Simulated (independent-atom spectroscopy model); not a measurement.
Calculated: angle-resolved photoelectron peak ratio of a uniform film on a substrate, with effective attenuation lengths from TPP-2M inelastic mean free paths (nominal band gaps) corrected for elastic scattering by the single-scattering albedo, Dirac-Hartree-Slater cross sections, magic-angle geometry in the dipole approximation. Angles are from the surface normal. Film AlN (2.95 g/cm³) on MgO (3.58 g/cm³), photon energy 5414.7 eV, peaks Al 1s (film) and Mg 1s (substrate).

Attenuation lengths: 6.95 nm for the film peak in the film, 7.35 nm for the substrate peak in the film and 7.19 nm in the substrate.

Problem. The model is R = R∞·[1 − exp(−d/(L_f cos θ))]/exp(−d/(L_s cos θ)), with L_f and L_s the lengths of the film and substrate peaks in the film, and R∞ = 1.061 the ratio of the two bulk signals. How thick is the film?

| emission angle (°) | film/substrate ratio |
| --- | --- |
| 0 | 0.102 |
| 10 | 0.103 |
| 20 | 0.109 |
| 30 | 0.118 |
| 40 | 0.135 |
| 45 | 0.147 |
| 50 | 0.162 |
| 55 | 0.183 |

Solution. d = 0.64 nm. At normal emission 1 − exp(−d/L_f) = 0.0880 and exp(−d/L_s) = 0.917, which gives R ≈ 0.102.
